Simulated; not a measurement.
LiIn (Fd-3m), relaxed with r²SCAN (plane waves, PAW): a = b = c = 6.8249 Å, α = β = γ = 90.00°.

- ΔH_f (eV/atom) = -0.35
- B₀ by P(V) fit (GPa) = 38.9

The same phase is relaxed and computed with PBEsol in the same code. What are the cell and these values now?

a = b = c = 6.7806 Å, α = β = γ = 90.00°.

ΔH_f (eV/atom): -0.30
B₀ by P(V) fit (GPa): 38.6

Standing as an ambient phase not checked: LiIn, Fd-3m (In on 8a, Li on 8b). All cells were relaxed under the symmetry of their starts (and spin orders); stability against distortions was not tested throughout. Scalar-relativistic: spin–orbit coupling is off unless named, which matters more the heavier the elements.

Potentials: the later of the program's two PAW sets.

The program is a plane-wave DFT code.

Formation energies count from the lowest solids of the elements computed at the same level, not from gases.
